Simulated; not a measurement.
PbS:
```
CELL_PARAMETERS angstrom
      0.00000     3.27158     3.27158
      3.27158     0.00000     3.27158
      3.27158     3.27158     0.00000
ATOMIC_POSITIONS crystal
  S  0.25000 0.25000 0.25000
  Pb 0.00000 0.00000 0.00000
```

Relaxed with PBEsol. Special points in fractions of this cell's reciprocal vectors: Γ (0.000, 0.000, 0.000); X (0.500, 0.000, 0.500); U (0.625, 0.250, 0.625); K (0.375, 0.375, 0.750); L (0.500, 0.500, 0.500); W (0.500, 0.250, 0.750).

Problem. List the band energies nearest the valence-band maximum at these points for PBEsol with spin–orbit coupling in a plane-wave PAW code.

Solution. In eV from the valence-band maximum; about four levels below and three above (degenerate sets whole), none deeper than 8.9 eV; points with the same levels are listed once.

```tsv
k	below	above
Γ	-1.81 -1.81 -1.81 -1.81	1.20 1.20 2.92 2.92 2.92 2.92
X	-3.01 -3.01 -0.53 -0.53	0.56 0.56 4.50 4.50
U	-2.96 -2.89 -0.41 -0.40	1.45 1.73 3.61
L	-2.29 -2.29 -2.02 -2.02	2.38 2.38 3.54 3.54
W	-3.28 -3.21 -0.05 0.00	1.72 2.37 2.77
```

Space group F-43m (zinc blende). The start of the workflow was typed in or built on a structure type; neither database checked (COD, Materials Project) lists it. It is not the phase usual at ambient conditions (space group No. 225). Symmetry was held in the PBEsol relaxation. At this level the phase is mechanically unstable.

Potentials: the earlier of the program's two PAW sets. The files were generated under PBE; for other functionals the program regenerates the frozen cores, and for LDA and PBEsol the local potential too.
